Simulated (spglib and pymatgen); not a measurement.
Space group R-3m, hexagonal axes (No. 166); a = b = 3.1184 Å, c = 18.9994 Å, α = β = 90.00°, γ = 120.00°

```tsv
atom	site	symmetry	x	y	z
Ag	3a	-3m	0.0000	0.0000	0.0000
Rh	3b	-3m	0.0000	0.0000	0.5000
O	6c	3m	0.0000	0.0000	0.1130
```

Task: How many optical modes are there at Γ, of which symmetry, and which show in IR and Raman spectra?

Result: Point group -3m, 4 atoms in the primitive cell, 12 modes. Γ = A1g + Eg + 3A2u + 3Eu. Acoustic: A2u + Eu. IR active: 2A2u + 2Eu. Raman active: A1g + Eg. Silent: none. (Labels as in phonopy's character tables, standard setting.)

Task: Can this crystal be polar, piezoelectric or chiral, and how many independent tensor components has it?

Result: 
```
Property                                                                                              Result
------------------------  ----------------------------------------------------------------------------------
Point group                                                                                              -3m
Centre of inversion                                                                                      yes
Chiral (Sohncke) group                                                                                    no
Spontaneous polarisation                                                                           forbidden
Dielectric tensor                                                      2 independent; non-zero ε11, ε22, ε33
Piezoelectric tensor                                                                                all zero
Elastic tensor            6 independent; non-zero C11, C12, C13, C14, C22, C23, C24, C33, C44, C55, C56, C66
```

(Cartesian frame: a along x, b in the xy plane; Voigt indices.)

The structure is the DFT-relaxed one (GGA, GGA+U or r2SCAN) of Materials Project entry mp-1018033. Worked out with spglib and pymatgen to 0.01 Å.
